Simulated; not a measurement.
MoSe2:
Space group R3m, hexagonal axes (No. 160); a = b = 3.253 Å, c = 19.030 Å, α = β = 90.00°, γ = 120.00°

```
atom  site  symmetry       x       y       z
----  ----  --------  ------  ------  ------
Mo      3a        3m  0.0000  0.0000  0.3332
Se      3a        3m  0.0000  0.0000  0.5796
Se      3a        3m  0.0000  0.0000  0.7535
```
(The calculation used a cell of 3 atoms; values per cell refer to that cell.)

Relaxed at zero pressure with plane-wave PAW LDA.

Question: The volume is lowered by 3 % and shape and atoms relax at that volume. What pressure results, and how do the axes share the change?

Answer: 1.5 GPa; a -0.4 %, b -0.4 %, c -2.2 %; the energy rises by 3 meV/atom.

Question: The gap sampled on the k-mesh is 0.74 eV before. And after?

Answer: 0.62 eV.

Question: Give the new structure.

Answer: 
Space group R3m, hexagonal axes (No. 160); a = b = 3.2404 Å, c = 18.6046 Å, α = β = 90.00°, γ = 120.00°

```csv
atom,site,symmetry,x,y,z
Mo,3a,3m,0.0000,0.0000,0.3332
Se,3a,3m,0.0000,0.0000,0.5776
Se,3a,3m,0.0000,0.0000,0.7556
```

The phase is kept; no other phase was compared at this pressure.

The workflow started from a Materials Project entry (that database holds measured and hypothetical structures alike); the Crystallography Open Database copy checked does not list it. It is not the phase usual at ambient conditions (space group No. 194). The cell was relaxed with LDA under the symmetry of its start; its stability against distortions is not shown here. No spin polarisation was allowed. A crystal of weakly bound layers computed without a dispersion correction: the cell and the soft elastic constants depend strongly on that. Scalar-relativistic: spin–orbit coupling is off unless named, which matters more the heavier the elements.

Potentials: the later of the program's two PAW sets.
